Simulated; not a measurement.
The relaxed structure here is a generated cell of Pb: the first start was made by placing the elements on the sites of a structure type, and the end was not matched to a known phase here, so it may be hypothetical. Known forms of Pb include space group No. 225.

The end point of a relaxation of Pb. Space group Pm-3n (No. 223). Level of theory: PBE (plane waves to 420 eV, PAW, scalar-relativistic).

```xyz
8
Lattice="6.4011 0.0000 0.0000 0.0000 6.4011 0.0000 0.0000 0.0000 6.4011" Properties=species:S:1:pos:R:3 pbc="T T T"
Pb     1.6003     0.0000     3.2006
Pb     4.8008     0.0000     3.2006
Pb     0.0000     3.2006     1.6003
Pb     0.0000     3.2006     4.8008
Pb     3.2006     1.6003     0.0000
Pb     3.2006     4.8008     0.0000
Pb     0.0000     0.0000     0.0000
Pb     3.2006     3.2006     3.2006
```

For Pb, the volume per atom comes out as 32.79 Å³, the band gap is no gap (metallic) and the density of states at the Fermi level is about 0.75 states/eV/atom (0.05 eV Fermi–Dirac broadening, 8×8×8 k-mesh). The shortest distances is Pb–Pb 3.20 Å. The k-mesh comes out as 8×8×8.

Band energies at high-symmetry points (eV from the Fermi level; labels of this space group; no spin-orbit coupling), from −5 eV up to 1.5 eV:

```json
[
 {"point": "Γ", "energies": "-3.01 -3.01 -3.01 -2.62 -2.62 -1.09 -1.09 -1.09 -0.57 0.01 0.01 0.01"},
 {"point": "X", "energies": "-3.41 -3.41 -2.54 -2.54 -1.69 -1.69 -0.46 -0.46 0.43 0.43 0.87 0.87"},
 {"point": "M", "energies": "-3.45 -2.64 -2.64 -1.96 -0.84 -0.44 -0.14 -0.14 0.39 0.39 1.12 1.46"},
 {"point": "R", "energies": "-0.66 -0.66 -0.66 -0.66 -0.66 -0.66 -0.32 -0.32"}
]
```

No spin polarisation in the result.

The run could not lose the symmetry of its start: the end is stationary, and may be a saddle point rather than a minimum.

All atoms sit on sites fixed by symmetry, so only the cell could relax.
